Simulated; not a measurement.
Li (9R (Sm type), space group No. 166) at seven volumes, DFT-PBEsol with PAW potentials, shape and atoms relaxed at each. One row is withheld.

```
V (Å³/atom)  P (GPa)
-----------  -------
18.400          1.50
19.006          0.93
19.613          0.44
20.220          0.00
20.826         -0.38
21.433             ?
22.039         -1.02
```

Question: Fit the shown pressures and predict the withheld one.

Answer: Third-order Birch–Murnaghan: P = (3/2)B₀(x^(7/2) − x^(5/2))[1 + (3/4)(B′ − 4)(x − 1)] with x = (V₀/V)^(2/3). Least squares on the six rows gives V₀ = 20.222 Å³/atom, B₀ = 13.63 GPa, B′ = 3.25. At V = 21.433, x = 0.9620 and P = -0.72 GPa. The run itself gave -0.72 GPa.

Space group R-3m (9R (Sm type)). The first step of the workflow began from a Materials Project structure, measured or hypothetical; the Crystallography Open Database files this formula in space group No. 166, but the cells were not matched. It is not the phase usual at ambient conditions (space group No. 229). The cell was relaxed with PBEsol under the symmetry of its start; its stability against distortions is not shown here.

Potentials: the earlier of the program's two PAW sets. The files were generated under PBE; for other functionals the program regenerates the frozen cores, and for LDA and PBEsol the local potential too.
